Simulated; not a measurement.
HfGeO3:
Space group P4mm (No. 99); a = 4.0159 Å, b = 4.0159 Å, c = 4.2519 Å, α = 90.00°, β = 90.00°, γ = 90.00°

| atom | site | symmetry | x | y | z |
|---|---|---|---|---|---|
| Hf | 1b | 4mm | 0.5000 | 0.5000 | 0.5678 |
| Ge | 1a | 4mm | 0.0000 | 0.0000 | 0.1940 |
| O | 2c | 2mm. | 0.0000 | 0.5000 | 0.4556 |
| O | 1b | 4mm | 0.5000 | 0.5000 | 0.0172 |

Relaxed with r²SCAN.

Tabulate the valence density and the electron localisation function along the shortest Hf–Ge contact (3.25 Å), r²SCAN (plane waves, PAW).



| distance from Hf (Å) | density (e/Å³) | ELF |
|---|---|---|
| 0.33 | 29.32 | 0.85 |
| 0.49 | 12.73 | 0.83 |
| 0.65 | 4.38 | 0.73 |
| 0.81 | 1.38 | 0.51 |
| 0.98 | 0.54 | 0.21 |
| 1.14 | 0.26 | 0.07 |
| 1.30 | 0.17 | 0.05 |
| 1.46 | 0.14 | 0.05 |
| 1.63 | 0.14 | 0.07 |
| 1.79 | 0.14 | 0.08 |
| 1.95 | 0.17 | 0.12 |
| 2.12 | 0.22 | 0.20 |
| 2.28 | 0.33 | 0.30 |
| 2.44 | 0.57 | 0.38 |
| 2.60 | 1.46 | 0.36 |
| 2.77 | 5.47 | 0.27 |
| 2.93 | 17.77 | 0.25 |

The density is the valence pseudo-density with augmentation charge, so density and ELF within about 1 Å of a nucleus are not all-electron values.

The start of the workflow was typed in or built on a structure type; neither database checked (COD, Materials Project) lists it. Whether it is the stable phase at ambient conditions was not checked. The cell was relaxed with r²SCAN under the symmetry of its start; whether a distortion lowers the energy is not shown. The run is not spin-polarised. Spin–orbit coupling is left out wherever it is not named.

Potentials: the earlier of the program's two PAW sets. The files were generated under PBE; for other functionals the program regenerates the frozen cores, and for LDA and PBEsol the local potential too.
